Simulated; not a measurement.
Mo₂N:
```
Mo2N
1.0
   -2.10689     2.10689     3.97561
    2.10689    -2.10689     3.97561
    2.10689     2.10689    -3.97561
Mo N
4 2
Direct
  0.98927   0.48927   0.50000
  0.23927   0.23927   0.00000
  0.76073   0.76073   0.00000
  0.51073   0.01073   0.50000
  0.25000   0.75000   0.50000
  0.50000   0.50000   0.00000
```

Relaxed with PBEsol. Special points in fractions of this cell's reciprocal vectors: Γ (0.000, 0.000, 0.000); X (0.000, 0.000, 0.500); P (0.250, 0.250, 0.250); N (0.000, 0.500, 0.000); M (0.500, 0.500, -0.500); S (0.320, 0.680, -0.320); S0 (-0.320, 0.320, 0.320); R (-0.140, 0.140, 0.500); G (0.500, 0.500, -0.140).

### Question
List the band energies nearest the Fermi level at these points for PBEsol with spin–orbit coupling (plane waves, PAW).

### Answer
In eV from the Fermi level; about four levels below and three above (degenerate sets whole), none deeper than 8.9 eV; points with the same levels are listed once.

| k | below | above |
|---|---|---|
| Γ | -0.56 -0.56 -0.38 -0.38 | 0.29 0.29 1.75 1.75 |
| X | -1.72 -1.72 -1.72 -1.72 | 0.06 0.06 0.06 0.06 |
| P | -1.33 -1.33 -1.33 -1.33 | 0.71 0.71 0.75 0.75 |
| N | -0.38 -0.38 -0.13 -0.13 | 0.28 0.28 1.13 1.13 |
| M | -0.04 -0.04 -0.04 -0.04 | 0.14 0.14 0.14 0.14 |
| S | -0.34 -0.34 -0.21 -0.21 | 0.91 0.91 1.19 1.19 |
| R | -1.81 -1.81 -1.77 -1.77 | 0.44 0.44 0.45 0.45 |

Space group I4_1/amd (anti-anatase). The workflow started from a Materials Project entry (that database holds measured and hypothetical structures alike); the Crystallography Open Database files this formula in space group No. 141, but the cells were not matched. Its standing as an ambient phase is unchecked. The cell was relaxed with PBEsol under the symmetry of its start; phonons show weakly imaginary modes. The run is not spin-polarised.

Potentials: the earlier of the program's two PAW sets. The files were generated under PBE; for other functionals the program regenerates the frozen cores, and for LDA and PBEsol the local potential too.
